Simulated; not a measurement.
LiTaO$_{3}$:
```yaml
crystal:
  lattice:
    - [2.56838, 1.48286, 4.60019]
    - [-2.56838, 1.48286, 4.60019]
    - [0.00000, -2.96571, 4.60019]
  atoms:
    - { symbol: Li, position: [0.28272, 0.28272, 0.28272] }
    - { symbol: Li, position: [0.78272, 0.78272, 0.78272] }
    - { symbol: Ta, position: [0.99972, 0.99972, 0.99972] }
    - { symbol: Ta, position: [0.49972, 0.49972, 0.49972] }
    - { symbol: O, position: [0.61569, 0.22495, 0.86511] }
    - { symbol: O, position: [0.22495, 0.86511, 0.61569] }
    - { symbol: O, position: [0.86511, 0.61569, 0.22495] }
    - { symbol: O, position: [0.11569, 0.36511, 0.72495] }
    - { symbol: O, position: [0.72495, 0.11569, 0.36511] }
    - { symbol: O, position: [0.36511, 0.72495, 0.11569] }
```

Relaxed with r²SCAN.

Question: Map the electron localisation function on the plane through (0.283, 0.283, 0.283) spanned by u = [1, -1, 0] and v = [1, 1, 1] in lattice vectors, from plane-wave PAW r²SCAN.

Answer: x is the fraction of u, y of v (the angle between them is 90°; rows are the nearest grid lines); atoms in the plane: Li at (0.00, 0.00), Li at (0.00, 0.50), Ta at (0.00, 0.72), Ta at (0.00, 0.22), O at (0.62, 0.95), O at (0.38, 0.45).
```
|@@@.       .=*#%%%%#*:  %@@|
|          :+#%#=:-*%%#=    |
|          .=*#%###%%#*=.   |
|      ..:..  .:=+=-:.      |
|  .-*##%%%%#*=.            |
|*+-.-##*+*#%%*-        .-+*|
|*##+:-#%%%%%#+.       -*##*|
|.-*#+. .:::.   .:--:..+#*-.|
|::.         .=##%%##%#=..::|
|            :+#%%#**#%#+:  |
|             :+##%%%%#*-.  |
|@@=   .-=++=-.   ....   =@@|
|@@- .*%%#**###*=.       =@@|
|   .=*#%%###%#*=.          |
|    .-+##%%##+-.           |
|              :=+***+=-.   |
|     .      -*#%#*+#%%*:   |
|*##*-       .+#%%%%%#-:+##*|
| .*#*.       .-+*##*-.=#+. |
|###=.:+####*-.        :+###|
|  .=#%#+=+#%#*-            |
|  .-*#%%%%##+:             |
|    :=****=:.              |
|@@@.       .=*#%%%%#*:  %@@|
```
Scale: ten equal steps from 0.005 (start of ' ') to 1.00 (end of '@'), in the order ' .:-=+*#%@'; x runs from 0.000 to 1.00, y from 0.000 (bottom) to 1.00 (top).

The density is the valence pseudo-density with augmentation charge, so density and ELF within about 1 Å of a nucleus are not all-electron values.

Space group R3c. The r²SCAN relaxation kept the symmetry of its start; of distortions, only those at the zone centre were tested. No spin polarisation was allowed. Spin–orbit coupling is left out wherever it is not named.

Potentials: the later of the program's two PAW sets.
